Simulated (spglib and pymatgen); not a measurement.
A powder of YGa2 is hexagonal.

Simulated powder pattern, Cu Kα, λ = 1.54184 Å (kinematic, ideal powder, no thermal factors, no anomalous dispersion; the 18 strongest lines at most, above 1 %, up to 2θ = 90°):

```json
[
 {"2θ (°)": "21.42", "I/Imax (%)": "5.9"},
 {"2θ (°)": "24.63", "I/Imax (%)": "1.1"},
 {"2θ (°)": "32.87", "I/Imax (%)": "100"},
 {"2θ (°)": "43.36", "I/Imax (%)": "48"},
 {"2θ (°)": "43.65", "I/Imax (%)": "16"},
 {"2θ (°)": "48.85", "I/Imax (%)": "3.9"},
 {"2θ (°)": "55.46", "I/Imax (%)": "22"},
 {"2θ (°)": "63.21", "I/Imax (%)": "31"},
 {"2θ (°)": "72.89", "I/Imax (%)": "19"},
 {"2θ (°)": "73.31", "I/Imax (%)": "9.3"},
 {"2θ (°)": "79.56", "I/Imax (%)": "7.7"},
 {"2θ (°)": "89.18", "I/Imax (%)": "5.8"}
]
```

**Question.** What lattice and cell parameters give these lines?

**Answer.** Centring P, a = 4.174 Å, b = 4.174 Å, c = 4.148 Å, α = 90.00°, β = 90.00°, γ = 120.00°. Lines: 21.42° (0001), 24.63° (1 0 -1 0), 32.87° (1 0 -1 1), 43.36° (1 1 -2 0), 43.65° (0002), 48.85° (1 1 -2 1), 55.46° (2 0 -2 1), 63.21° (1 1 -2 2), 72.89° (2 1 -3 1), 73.31° (1 0 -1 3), 79.56° (3 0 -3 0), 89.18° (2 0 -2 3). The structure behind the pattern has space group P6/mmm (No. 191); the lines alone need not fix it.

Coordinates from mp-1914 of the Materials Project (computed, not measured). Analysis: spglib and pymatgen, 0.01 Å.
